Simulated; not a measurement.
Input:

MgSnSe2:
```cif
data_MgSe2Sn
_chemical_formula_sum 'Se2 Sn1 Mg1'
_space_group_name_H-M_alt 'P-3m1'
_space_group_IT_number 164
_space_group_name_Hall '-P 3 2"'
_cell_length_a 4.01187
_cell_length_b 4.01187
_cell_length_c 6.91639
_cell_angle_alpha 90.000
_cell_angle_beta 90.000
_cell_angle_gamma 120.000
loop_
_atom_site_label
_atom_site_type_symbol
_atom_site_symmetry_multiplicity
_atom_site_Wyckoff_symbol
_atom_site_fract_x
_atom_site_fract_y
_atom_site_fract_z
_atom_site_occupancy
Se1 Se 2 d 0.33333 0.66667 0.28069 1
Sn1 Sn 1 a 0.00000 0.00000 0.00000 1
Mg1 Mg 1 b 0.00000 0.00000 0.50000 1
```

This is the r²SCAN+D4-relaxed structure.

### Question
All from r²SCAN+D4 in a plane-wave PAW code, unless another level is named. Give the Bader charges.

### Answer
Se -1.30, Sn +0.93, Mg +1.67 e.

A made-up cell: these elements were put on the sites of a structure type; neither database checked (COD, Materials Project) lists it. Whether it is the stable phase at ambient conditions was not checked. The r²SCAN+D4 relaxation kept the symmetry of its start; whether a distortion lowers the energy is not shown. Scalar-relativistic: spin–orbit coupling is off unless named, which matters more the heavier the elements.

Potentials: the later of the program's two PAW sets.
